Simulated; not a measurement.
FeCo (CsCl type)

```xyz
2
Lattice="2.8388 0.0000 0.0000 0.0000 2.8388 0.0000 0.0000 0.0000 2.8388" Properties=species:S:1:pos:R:3 pbc="T T T"
Fe     0.0000     0.0000     0.0000
Co     1.4194     1.4194     1.4194
```

In this cell atom 1 (Fe, nearest neighbour Co at 2.458 Å; its periodic images, 2.8 Å or more away, move with it) is moved by s towards the nearest neighbour, unit vector (-0.577, -0.577, -0.577); all other atoms and the cell stay fixed.

Level of theory: r2SCAN (plane waves to 500 eV, PAW, scalar-relativistic). k mesh 13×13×13 (Γ-centred), Fermi-Dirac smearing 0.05 eV. E stands for the smeared free energy. Left out: 4 of 11 points, with atoms too close for the PAW data. With partly filled bands, energies and forces of such displacements shift with the k mesh and the smearing. On this mesh the relaxed cell isn't quite at rest: it carries a pressure of 0.1 GPa (compression positive) at the zero of the scan. FeCo was relaxed with its symmetry unable to fall. Relaxed FeCo ends ferromagnetic. The PAW data are the program's earlier set. Other magnetic orders were not checked, so this need not be the ground state. The zero of ΔE is the undisplaced structure. The last digit holds for this mesh only.

```json
[
 {"s (Å)": "-0.444", "ΔE (meV/cell)": "942.6"},
 {"s (Å)": "-0.296", "ΔE (meV/cell)": "381.5"},
 {"s (Å)": "-0.148", "ΔE (meV/cell)": "91.5"},
 {"s (Å)": "0.000", "ΔE (meV/cell)": "0.0"},
 {"s (Å)": "0.148", "ΔE (meV/cell)": "91.5"},
 {"s (Å)": "0.296", "ΔE (meV/cell)": "381.5"},
 {"s (Å)": "0.444", "ΔE (meV/cell)": "942.6"}
]
```

What force constant k = d²E/ds² at s = 0 does the table give?

8.2 eV/Å². It is the second difference of the nearest points, corrected with the next pair.

With k = 8.16 eV/Å² from the forces, is the well harmonic out to s = 0.444 Å?

½ks² = 804 meV/cell against the computed 943 meV/cell, so the well is stiffer than harmonic there.

(A displaced cell: forces are minus the slopes of the energy, force constants its curvatures, and phonons follow from these.)
